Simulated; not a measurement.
IrO2:
```xyz
6
Lattice="4.4869 0.0000 0.0000 0.0000 4.4869 0.0000 0.0000 0.0000 3.1622" Properties=species:S:1:pos:R:3 pbc="T T T"
Ir     0.0000     0.0000     0.0000
Ir     2.2435     2.2435     1.5811
O      1.3851     1.3851     0.0000
O      3.6286     0.8583     1.5811
O      0.8583     3.6286     1.5811
O      3.1018     3.1018     0.0000
```

Relaxed with r²SCAN.

Question: Map the valence electron density (e/Å³), cut off at 5 on the plane through (0.000, 0.000, 0.000) spanned by u = [0, 0, 1] and v = [1, 1, 0] in lattice vectors, from r²SCAN (plane waves, PAW).

Answer: x is the fraction of u, y of v (the angle between them is 90°; rows are the nearest grid lines); atoms in the plane: Ir at (0.00, 0.00), Ir at (0.50, 0.50), O at (0.00, 0.31), O at (0.00, 0.69).
```
|@@@@=.     .=@@@@|
|@@@@-.     .-@@@@|
|%%*-.       .-*%%|
|--:.         .:--|
|::.           .::|
|==:.         .:==|
|@%=:         :=%@|
|@@%-.       .-%@@|
|@@#-.........-#@@|
|--:..:+%@%+:..:--|
|....:+@@@@@+:....|
|   .-%@@@@@%-.   |
|   .-%@@@@@%-.   |
|....:+@@@@@+:....|
|--:..:+%@%+:..:--|
|@@#-.........-#@@|
|@@%-.       .-%@@|
|@%=:         :=%@|
|==:.         .:==|
|::.           .::|
|--:.         .:--|
|%%*-.       .-*%%|
|@@@@-.     .-@@@@|
|@@@@=.     .=@@@@|
```
Scale: ten equal steps from 0.062 (start of ' ') to 5.00 (end of '@'), in the order ' .:-=+*#%@'; x runs from 0.000 to 1.00, y from 0.000 (bottom) to 1.00 (top).

The density is the valence pseudo-density with augmentation charge, so density and ELF within about 1 Å of a nucleus are not all-electron values.

Space group P4_2/mnm (rutile). The cell was relaxed with r²SCAN under the symmetry of its start; of distortions, only those at the zone centre were tested. No spin polarisation was allowed. The volume moved by -15 % from the start of the relaxation. Spin–orbit coupling is left out wherever it is not named.

Potentials: the later of the program's two PAW sets.
